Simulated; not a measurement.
AlP (zinc blende, F-43m), a = b = c = 5.4786 Å, α = β = γ = 90.00°; the cell used has 2 atoms.

Relaxed with the unnamed program at the r²SCAN level (PAW). Indices refer to the conventional cell of F-43m, a = b = c = 5.479 Å, α = β = γ = 90.00°.

Task: Simulate the powder diffraction pattern (Cu Kα, λ = 1.54184 Å; lines above 1 %) up to 2θ = 90°.

Result: Simulated powder pattern, Cu Kα, λ = 1.54184 Å (kinematic, ideal powder, no thermal factors, no anomalous dispersion; the 30 strongest lines at most, above 1 %, up to 2θ = 90°):

```json
[
 {"2θ (°)": "28.21", "d (Å)": "3.163", "I/Imax (%)": "100", "hkl": "(111)"},
 {"2θ (°)": "46.91", "d (Å)": "1.937", "I/Imax (%)": "67", "hkl": "(220)"},
 {"2θ (°)": "55.64", "d (Å)": "1.652", "I/Imax (%)": "39", "hkl": "(311)"},
 {"2θ (°)": "68.51", "d (Å)": "1.370", "I/Imax (%)": "10", "hkl": "(400)"},
 {"2θ (°)": "75.67", "d (Å)": "1.257", "I/Imax (%)": "16", "hkl": "(331)"},
 {"2θ (°)": "87.16", "d (Å)": "1.118", "I/Imax (%)": "22", "hkl": "(422)"}
]
```

The r²SCAN relaxation kept the symmetry of its start; phonons on a q-mesh show no instability.

Potentials: the later of the program's two PAW sets.
